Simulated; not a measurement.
NaFeN: what symmetry allows forces and stress to be

```xyz
6
Lattice="3.0279 0.0000 0.0000 -1.5139 2.6222 0.0000 0.0000 0.0000 9.2551" Properties=species:S:1:pos:R:3 pbc="T T T"
Na    1.5139    0.8741    6.8500
Na    0.0000    1.7481    2.2224
Fe    0.0000    0.0000    4.9517
Fe    0.0000    0.0000    0.3242
N     0.0000    1.7481    5.2706
N     1.5139    0.8741    0.6430
```

Level of theory: DFT PBE, scalar-relativistic, plane waves, PAW.

Settings: cutoff 420 eV, Γ-centred mesh 15×15×4 on the computed 6-atom cell, Gaussian smearing of 0.05 eV; no spin polarisation.

This distorted cell has space group P6_3mc, with 12 operations.

Problem. Without a calculation: in which directions can each atom feel a force?

Solution. A force must be left unchanged by every operation that keeps its atom in place, so it lies in the space that those operations leave fixed. Atoms that the group maps onto each other feel forces of one size.
```json
{"atom": "Na1", "site symmetry": "3m.", "operations at the site": "6", "equivalent to atom": "1", "allowed force (Cartesian)": "along (0.00, 0.00, 1.00)"}
{"atom": "Na2", "site symmetry": "3m.", "operations at the site": "6", "equivalent to atom": "1", "allowed force (Cartesian)": "along (0.00, 0.00, 1.00)"}
{"atom": "Fe3", "site symmetry": "3m.", "operations at the site": "6", "equivalent to atom": "3", "allowed force (Cartesian)": "along (0.00, 0.00, 1.00)"}
{"atom": "Fe4", "site symmetry": "3m.", "operations at the site": "6", "equivalent to atom": "3", "allowed force (Cartesian)": "along (0.00, 0.00, 1.00)"}
{"atom": "N5", "site symmetry": "3m.", "operations at the site": "6", "equivalent to atom": "5", "allowed force (Cartesian)": "along (0.00, 0.00, 1.00)"}
{"atom": "N6", "site symmetry": "3m.", "operations at the site": "6", "equivalent to atom": "5", "allowed force (Cartesian)": "along (0.00, 0.00, 1.00)"}
```

That leaves 3 independent force components of 18, tied by 1 condition that the forces sum to zero, so 2 remain. A relaxation in this cell that keeps the symmetry moves the atoms in these directions alone.

Problem. And the stress tensor?

Solution. It must be invariant under the point group, which leaves 2 independent components: yz, xz, xy vanish; xx = yy.

Problem. Do the computed values obey this?

Solution. Yes. Forces (eV/Å):
```
Na1  0.000  0.000  2.036
Na2  0.000  0.000  2.036
Fe3  0.000  0.000 -2.714
Fe4  0.000  0.000 -2.714
N5   0.000  0.000  0.678
N6   0.000  0.000  0.678
```

Stress (GPa, compression positive, xx yy zz yz xz xy): 8.87 8.87 15.88 0.00 0.00 0.00. The program imposes the same operations on density, forces and stress, so this confirms the analysis and is no independent test of the calculation.

Cost: 1 run of about 0.32 core-minutes, on Arm Neoverse V2 (shared hosts).